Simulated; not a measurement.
The cell whose phonons are given is a generated cell of ScPt: the first start was made by placing the elements on the sites of a structure type, and the end was not matched to a known phase here, so it may be hypothetical.

Phonons of a relaxed structure of ScPt by density-functional perturbation theory (low response-accuracy setting, no LO–TO term) at Γ and zone-boundary points with q components 0 or ½ of the primitive reciprocal vectors. All values below come from PBEsol (plane waves to 420 eV, PAW, scalar-relativistic). Γ-centred k-mesh 12×12×10, Fermi–Dirac smearing 0.05 eV. The values are rounded to 5 cm⁻¹; in metals and narrow-gap cells they move by 10 % and more with mesh and smearing.

```yaml
crystal:
  lattice:
    - [4.51932, 0.00000, 0.00000]
    - [-2.25966, 3.91385, 0.00000]
    - [0.00000, 0.00000, 5.30428]
  atoms:
    - { symbol: Sc, position: [0.33333, 0.66667, 0.75000] }
    - { symbol: Sc, position: [0.66667, 0.33333, 0.25000] }
    - { symbol: Pt, position: [0.33333, 0.66667, 0.25000] }
    - { symbol: Pt, position: [0.66667, 0.33333, 0.75000] }
```

Space group P6₃/mmc (No. 194).

| q | wavenumbers (cm⁻¹; i marks imaginary) |
|---|---|
| Γ | 90i, 50i (×2), 0 (×3), 210 (×2), 215 (×2), 225 (×2) |
| M (½, 0, 0) | 65i, 55i, 25i, 15i, 95 (×2), 195, 200, 210 (×2), 215, 220 |
| A (0, 0, ½) | 20i (×4), 100 (×2), 220 (×2), 225 (×4) |
| L (½, 0, ½) | 35i (×2), 95 (×2), 100 (×2), 195 (×4), 255 (×2) |

It is dynamically unstable: imaginary modes at Γ (90i cm⁻¹), M (½, 0, 0) (65i cm⁻¹), A (0, 0, ½) (20i cm⁻¹), L (½, 0, ½) (35i cm⁻¹).

Following the mode at Γ: The pattern moves Sc by 1.00, Pt by 0.74 (largest amplitude of each element, relative to the largest of all) and lowers the symmetry to P-3m1 (No. 164) in a cell of 4 atoms. On relaxation it does not go back: it reaches P-3m1 (No. 164), 0.10 eV/atom below the parent; volume -6.4 %.

The structure reached from the soft mode, which may be hypothetical too, is trigonal, space group P-3m1 (No. 164), Pearson symbol hP4. Lattice parameters: a = 4.288 Å, b = 4.288 Å, c = 5.516 Å, α = 90.00°, β = 90.00°, γ = 120.00°. Sc on 2d has 5 Pt at 2.601–2.791 Å and 3 Sc at 3.179 Å. Pt on 2d is surrounded by 5 Sc at 2.601–2.791 Å and 3 Pt at 3.138 Å. (Neighbours: up to the widest gap in distance over summed covalent radii, below 1.35, at either atom.)

All runs were made without spin polarisation.
